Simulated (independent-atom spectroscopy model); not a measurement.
X-ray reflectivity of MoSe₂ / GaN

Model calculation of the specular X-ray reflectivity by Parratt recursion with Névot-Croce roughness and Henke factors; no beam divergence or background; θ is the grazing angle of incidence, not 2θ. Photon energy 8047.8 eV; layers from the top.

```
layer  density (g/cm³)  thickness (nm)  roughness of its top (nm)
MoSe₂              6.6            13.4                       0.13
  GaN             6.15       substrate                       0.84
```

```
θ (°)  log₁₀ R
  0.1    -0.01
 0.15    -0.02
  0.2    -0.03
 0.25    -0.04
  0.3    -0.07
 0.35    -0.42
  0.4    -0.92
 0.45    -1.34
  0.5    -1.64
 0.55    -1.82
  0.6    -1.97
 0.65    -2.14
  0.7    -2.33
 0.75    -2.49
  0.8    -2.61
 0.85    -2.70
  0.9    -2.79
 0.95    -2.90
    1    -3.02
 1.05    -3.13
  1.1    -3.21
 1.15    -3.28
  1.2    -3.34
 1.25    -3.42
  1.3    -3.50
 1.35    -3.58
  1.4    -3.65
 1.45    -3.71
  1.5    -3.76
 1.55    -3.82
  1.6    -3.88
 1.65    -3.95
  1.7    -4.01
 1.75    -4.06
  1.8    -4.11
 1.85    -4.15
  1.9    -4.20
 1.95    -4.26
    2    -4.31
 2.05    -4.35
```

The reflectivity stays below one half from 0.35° on. Away from its ends the grid shows no minima deeper than 0.02 in log₁₀ R, and log₁₀ R is -4.4 at 2.05°.
